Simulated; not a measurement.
The cell whose phonons are given is a generated cell of Au: the first start was made by placing the elements on the sites of a structure type, and the end was not matched to a known phase here, so it may be hypothetical. Known forms of Au include space group No. 225.

Phonons of a relaxed structure of Au by density-functional perturbation theory (low response-accuracy setting, no LO–TO term) at Γ and zone-boundary points with q components 0 or ½ of the primitive reciprocal vectors. The numbers are results of r2SCAN (plane waves to 500 eV, PAW, scalar-relativistic), not measurements. Γ-centred k-mesh 22×22×22, Fermi–Dirac smearing 0.05 eV. The values are rounded to 5 cm⁻¹; in metals and narrow-gap cells they move by 10 % and more with mesh and smearing.

```
CELL_PARAMETERS angstrom
     -1.75178     1.75178     1.44375
      1.75178    -1.75178     1.44375
      1.75178     1.75178    -1.44375
ATOMIC_POSITIONS crystal
  Au 0.50000 0.50000 0.00000
```

Space group I4/mmm (No. 139), AFLOW prototype A_tI2_139_a (A_a).

**Question.** Is this structure dynamically stable at those wavevectors?

**Answer.** No instability shows at these points (nothing beyond 15i cm⁻¹, the threshold used here). Other wavevectors were not sampled, so this does not prove stability.

**Question.** Give the phonon wavenumbers.

**Answer.** 
```
q            wavenumbers (cm⁻¹; i marks imaginary)
-----------  -------------------------------------
Γ                                           0 (×3)
N (½, 0, 0)                            50, 80, 150
X (½, ½, 0)                            10, 60, 140
M (½, ½, ½)                           90, 130 (×2)
```

No spin polarisation in the result.
